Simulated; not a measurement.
Consider the following.

ZrPbO3:
```yaml
crystal:
  lattice:
    - [2.95587, 1.70657, 4.89975]
    - [-2.95587, 1.70657, 4.89975]
    - [0.00000, -3.41315, 4.89975]
  atoms:
    - { symbol: Pb, position: [0.28777, 0.28777, 0.28777] }
    - { symbol: Pb, position: [0.78777, 0.78777, 0.78777] }
    - { symbol: Zr, position: [0.01495, 0.01495, 0.01495] }
    - { symbol: Zr, position: [0.51495, 0.51495, 0.51495] }
    - { symbol: O, position: [0.29760, 0.73533, 0.21464] }
    - { symbol: O, position: [0.21464, 0.29760, 0.73533] }
    - { symbol: O, position: [0.73533, 0.21464, 0.29760] }
    - { symbol: O, position: [0.23533, 0.79760, 0.71464] }
    - { symbol: O, position: [0.71464, 0.23533, 0.79760] }
    - { symbol: O, position: [0.79760, 0.71464, 0.23533] }
```

This is the PBE-relaxed structure.

All from the unnamed program at the PBE level (PAW), unless another level is named. Estimate the formation energy from the elements (no fitted shifts).

-2.45 eV/atom.

And the gap with spin–orbit coupling?

2.78 eV.

Next, the electron effective mass?

0.28, 0.48, 0.53 mₑ (principal values).

And the valence-band maximum?

at F.

Space group R3c. The start of the workflow was typed in or built on a structure type; neither database checked (COD, Materials Project) lists it. COD files the formula under space group No. 38, 55. Its standing as an ambient phase is unchecked. The PBE relaxation kept the symmetry of its start; whether a distortion lowers the energy is not shown. The run is not spin-polarised. The references are the lowest solids computed at this level, not always the standard phases (solids in place of the gases). Scalar-relativistic: spin–orbit coupling is off unless named, which matters more the heavier the elements.

Potentials: the earlier of the program's two PAW sets.
